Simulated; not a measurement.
CaO (CsCl type, space group No. 221), PBEsol in a plane-wave PAW code, all energies at zero smearing, with the estimated change up to a 700 eV cutoff added, with one set of potentials and settings (totals compare only within such a set). Cell of 2 atoms (1 Ca, 1 O): -2357.193 eV.

```json
[
 {"element": "Ca", "reference phase": "Fm-3m, 1 atoms in the cell", "E (eV/atom)": "-1793.7332"},
 {"element": "O", "reference phase": "C2/m, 4 atoms in the cell, spin-polarised", "E (eV/atom)": "-558.3609"}
]
```

Formation energy per atom, worked out: (-2357.193 − 1×(-1793.7332) − 1×(-558.3609))/2 = -2.549 eV/atom (-246 kJ per mol of atoms), at 0 K, without zero-point energy or fitted corrections.

Space group Pm-3m (CsCl type). This is a known high-pressure phase of the composition, computed here at zero pressure and temperature. Symmetry was held in the PBEsol relaxation. At this level the phase is dynamically unstable (imaginary phonons). The references are the lowest solids computed at this level, not always the standard phases (solids in place of the gases).

Potentials: the earlier of the program's two PAW sets. The files were generated under PBE; for other functionals the program regenerates the frozen cores, and for LDA and PBEsol the local potential too.
